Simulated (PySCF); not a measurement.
# What different calculations give for H3ClF3NTi (SMILES [NH3]->[Ti]([F])([F])([F])[Cl])

```tsv
quantity	value	level	conditions
dipole moment	5.25 D	CAM-B3LYP/def2-TZVP, PySCF	[1]
dipole moment	4.99 D	PBE/def2-TZVP, PySCF	[1]
highest occupied level	-10.49 eV	CAM-B3LYP/def2-TZVP, PySCF	[1]
highest occupied level	-7.64 eV	PBE/def2-TZVP, PySCF	[1]
mean static polarisability	55.1 bohr³	CAM-B3LYP/def2-TZVP, PySCF	[1]
mean static polarisability	59.0 bohr³	PBE/def2-TZVP, PySCF	[1]
orbital gap	8.80 eV	CAM-B3LYP/def2-TZVP, PySCF	[1]
orbital gap	3.99 eV	PBE/def2-TZVP, PySCF	[1]
```

[1] gas phase, geometry B3LYP-D3(BJ)/def2-SVP.

Each value carries the errors of the level beside it; levels differ from row to row.
